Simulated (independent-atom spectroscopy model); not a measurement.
# Ta₂Al: neutron scattering length density

Material: Ta₂Al, density 12.669 g/cm³ (from a DFT-relaxed cell). Calculated from tabulated bound coherent scattering lengths (real part) and cross sections, with absorption scaled as 1/v; nuclear scattering only.

Wavelength 4 Å.

* Scattering length density: 3.39 × 10⁻⁶ Å⁻²
* Critical q: 0.0131 Å⁻¹
* Absorption coefficient: 1.81 cm⁻¹
* Incoherent coefficient: 0.000553 cm⁻¹
* N × coherent cross section (no crystal structure): 0.265 cm⁻¹
* 1/e length, absorption and incoherent: 5.53 mm
* X-ray scattering length density at Cu Kα (rₑNΣf₁, Henke): 82.0 × 10⁻⁶ Å⁻²
